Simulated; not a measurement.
MnS (nearly rock salt), relaxed and computed with several functionals (plane waves, PAW).

```
functional  a (Å)  c (Å)  V (Å³/atom)  gap (eV)                                   spin order and moments (μB)
----------  -----  -----  -----------  --------  ------------------------------------------------------------
PBE           [?]    [?]          [?]       [?]                                                           [?]
r²SCAN      3.661  8.916        17.25      1.70  antiferromagnetic; net 0.00 per atom; largest site about 4.5
HSE06       3.688  8.982        17.63      2.94  antiferromagnetic; net 0.00 per atom; largest site about 4.6
```

Question: Complete the blanks.

Answer: 
- PBE, a (Å): 3.641
- PBE, c (Å): 8.827
- PBE, V (Å³/atom): 16.89
- PBE, gap (eV): 0.71
- PBE, spin order and moments (μB): antiferromagnetic; net 0.00 per atom; largest site about 4.3

Spin orders computed, not proven ground states: MnS, nearly rock salt with PBE antiferromagnetic; MnS, nearly rock salt with r²SCAN antiferromagnetic; MnS, nearly rock salt with HSE06 antiferromagnetic. All cells were relaxed under the symmetry of their starts (and spin orders); stability against distortions was not tested throughout.

Potentials: the later of the program's two PAW sets.

The program is a plane-wave DFT code.
